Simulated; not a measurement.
**Question.** Each is relaxed and computed with PBE+D3(BJ) (plane waves, PAW). Which alone has a direct gap?
A. AlN, rock salt
B. WS2, P6_3/mmc (W on 2c, S on 4f)
C. MoS2, P6_3/mmc (Mo on 2b, S on 4f)
D. PbS, rock salt

**Answer.** D, PbS, rock salt. PbS: gap 0.37 eV (direct); WS2: gap 0.88 eV (indirect); AlN: gap 4.69 eV (indirect); MoS2: gap 0.82 eV (indirect). Not the usual ambient phase: AlN, rock salt; MoS2, P6_3/mmc (Mo on 2b, S on 4f). All cells were relaxed under the symmetry of their starts (and spin orders); stability against distortions was not tested throughout. Rows with no word on spin ran without spin polarisation. Spin–orbit coupling is left out wherever it is not named.

Potentials: the earlier of the program's two PAW sets.
